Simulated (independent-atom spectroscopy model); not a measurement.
# Electron backscattering and penetration of Li₇NbO₆

Material: Li₇NbO₆, density 2.938 g/cm³ (from a DFT-relaxed cell). Simulated by single-scattering Monte Carlo in a thick homogeneous target (6000 tracks per energy, so values carry statistical noise): Dirac partial-wave elastic cross sections of free atoms and continuous slowing down by the Joy-Luo formula, without straggling or secondary electrons. Tracks are followed down to 3 % of the beam energy or 100 eV, whichever is larger.

Beam tilt 70° from the normal.

```tsv
beam (keV)	backscatter coefficient	mean exit energy / beam energy	depth holding 99 % of tracks (nm)	median deposition depth (nm)	radius holding 90 % of exits (nm)
10	0.48	0.75	780	190	580
20	0.51	0.77	2600	640	1900
25	0.50	0.77	3800	950	2700
```

Run: 0.67 s of CPU time on 1 thread of Intel(R) Xeon(R) Processor @ 2.60GHz (shared host), peak memory 0.87 GiB.
